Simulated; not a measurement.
SiC (zinc blende, F-43m) at seven volumes, PBEsol (plane waves, PAW), scaled uniformly. One row is withheld.

```json
[
 {"V (Å³/atom)": "9.408", "P (GPa)": "25.10"},
 {"V (Å³/atom)": "9.718", "P (GPa)": "15.48"},
 {"V (Å³/atom)": "10.028", "P (GPa)": "7.17"},
 {"V (Å³/atom)": "10.338", "P (GPa)": "0.00"},
 {"V (Å³/atom)": "10.648", "P (GPa)": "-6.19"},
 {"V (Å³/atom)": "10.958", "P (GPa)": "-11.54"},
 {"V (Å³/atom)": "11.269", "P (GPa)": "?"}
]
```

Q: Fit the shown pressures and predict the withheld one.

A: P = (3/2)B₀(x^(7/2) − x^(5/2))[1 + (3/4)(B′ − 4)(x − 1)] with x = (V₀/V)^(2/3). Least squares on the six rows gives V₀ = 10.338 Å³/atom, B₀ = 222 GPa, B′ = 3.87. At V = 11.269, x = 0.9441 and P = -16.20 GPa. The run itself gave -16.15 GPa.

The cell was relaxed with PBEsol under the symmetry of its start.

Potentials: the earlier of the program's two PAW sets. The files were generated under PBE; for other functionals the program regenerates the frozen cores, and for LDA and PBEsol the local potential too.
